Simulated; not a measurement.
BaGaHO$_{2}$:
```cif
data_HBaGaO2
_chemical_formula_sum 'Ba1 Ga1 O2 H1'
_space_group_name_H-M_alt 'P4/mmm'
_space_group_IT_number 123
_space_group_name_Hall '-P 4 2'
_cell_length_a 3.97577
_cell_length_b 3.97577
_cell_length_c 3.84706
_cell_angle_alpha 90.000
_cell_angle_beta 90.000
_cell_angle_gamma 90.000
loop_
_atom_site_label
_atom_site_type_symbol
_atom_site_symmetry_multiplicity
_atom_site_Wyckoff_symbol
_atom_site_fract_x
_atom_site_fract_y
_atom_site_fract_z
_atom_site_occupancy
Ba1 Ba 1 d 0.50000 0.50000 0.50000 1
Ga1 Ga 1 a 0.00000 0.00000 0.00000 1
O1 O 2 f 0.00000 0.50000 0.00000 1
H1 H 1 b 0.00000 0.00000 0.50000 1
```

Relaxed with PBEsol.

Task: Which orbitals make up the states near the band edges in PBEsol (plane waves, PAW)?

Result: Top 1 eV of the valence band: O 2p 83 %, H 1s 11 %. Bottom 1 eV of the conduction band: Ga 4s 59 %, O 2p 16 %, O 2s 14 %. Projections are on Löwdin-orthogonalised atomic valence shells; empty p or d shells of many metals are not among them.

Task: Tabulate the density of states.

Result: States/eV per cell of 5 atoms, in 0.25 eV bins, energy from the valence-band maximum.

| E (eV) | total | O 2p | Ga 4p | Ga 4s |
|---|---|---|---|---|
| -7.85 | 0.26 | 0.10 | 0.01 | 0.10 |
| -7.60 | 0.35 | 0.14 | 0.01 | 0.13 |
| -7.35 | 0.45 | 0.20 | 0.02 | 0.17 |
| -7.10 | 0.50 | 0.22 | 0.02 | 0.18 |
| -6.85 | 0.53 | 0.24 | 0.02 | 0.18 |
| -6.60 | 0.55 | 0.25 | 0.03 | 0.18 |
| -6.35 | 0.59 | 0.27 | 0.03 | 0.18 |
| -6.10 | 0.66 | 0.29 | 0.04 | 0.19 |
| -5.85 | 0.78 | 0.34 | 0.04 | 0.22 |
| -5.60 | 0.83 | 0.36 | 0.05 | 0.22 |
| -5.35 | 0.79 | 0.36 | 0.06 | 0.19 |
| -5.10 | 0.89 | 0.37 | 0.11 | 0.15 |
| -4.85 | 0.48 | 0.17 | 0.07 | 0.06 |
| -4.60 | 0.45 | 0.23 | 0.09 | 0.02 |
| -4.35 | 0.68 | 0.38 | 0.16 | 0.01 |
| -4.10 | 1.46 | 0.82 | 0.36 | 0.00 |
| -3.85 | 2.01 | 1.04 | 0.49 | 0.01 |
| -3.60 | 1.82 | 0.88 | 0.42 | 0.02 |
| -3.35 | 1.54 | 0.76 | 0.33 | 0.02 |
| -3.10 | 1.43 | 0.77 | 0.26 | 0.01 |
| -2.85 | 1.91 | 1.22 | 0.26 | 0.01 |
| -2.60 | 1.85 | 1.33 | 0.22 | 0.01 |
| -2.35 | 1.03 | 0.82 | 0.10 | 0.01 |
| -2.10 | 2.73 | 2.20 | 0.15 | 0.00 |
| -1.85 | 4.22 | 3.58 | 0.14 | 0.01 |
| -1.60 | 4.21 | 3.67 | 0.09 | 0.02 |
| -1.35 | 5.46 | 4.72 | 0.08 | 0.06 |
| -1.10 | 4.12 | 3.35 | 0.06 | 0.04 |
| -0.85 | 5.49 | 4.41 | 0.07 | 0.03 |
| -0.60 | 5.34 | 4.31 | 0.06 | 0.02 |
| -0.35 | 1.67 | 1.52 | 0.01 | 0.01 |
| -0.10 | 0.64 | 0.62 | 0.00 | 0.00 |
| 0.15 | 0.00 | 0.00 | 0.00 | 0.00 |
| 0.40 | 0.00 | 0.00 | 0.00 | 0.00 |
| 0.65 | 0.01 | 0.00 | 0.00 | 0.00 |
| 0.90 | 0.03 | 0.00 | 0.00 | 0.02 |
| 1.15 | 0.04 | 0.01 | 0.00 | 0.03 |
| 1.40 | 0.06 | 0.01 | 0.00 | 0.04 |
| 1.65 | 0.09 | 0.02 | 0.01 | 0.05 |
| 1.90 | 0.11 | 0.02 | 0.01 | 0.06 |
| 2.15 | 0.14 | 0.03 | 0.01 | 0.07 |
| 2.40 | 0.17 | 0.04 | 0.02 | 0.08 |
| 2.65 | 0.22 | 0.05 | 0.03 | 0.10 |
| 2.90 | 0.27 | 0.06 | 0.04 | 0.12 |
| 3.15 | 0.33 | 0.07 | 0.05 | 0.14 |
| 3.40 | 0.41 | 0.08 | 0.08 | 0.16 |
| 3.65 | 0.53 | 0.10 | 0.11 | 0.18 |
| 3.90 | 0.80 | 0.14 | 0.17 | 0.22 |
| 4.15 | 1.25 | 0.18 | 0.30 | 0.26 |
| 4.40 | 1.86 | 0.28 | 0.57 | 0.36 |
| 4.65 | 1.00 | 0.13 | 0.34 | 0.17 |
| 4.90 | 0.59 | 0.10 | 0.15 | 0.11 |
| 5.15 | 1.65 | 0.18 | 0.38 | 0.17 |

The start of the workflow was typed in or built on a structure type; neither database checked (COD, Materials Project) lists it. Whether it is the stable phase at ambient conditions was not checked. The cell was relaxed with PBEsol under the symmetry of its start; phonons show weakly imaginary modes. Spin–orbit coupling is left out wherever it is not named.

Potentials: the earlier of the program's two PAW sets. The files were generated under PBE; for other functionals the program regenerates the frozen cores, and for LDA and PBEsol the local potential too.
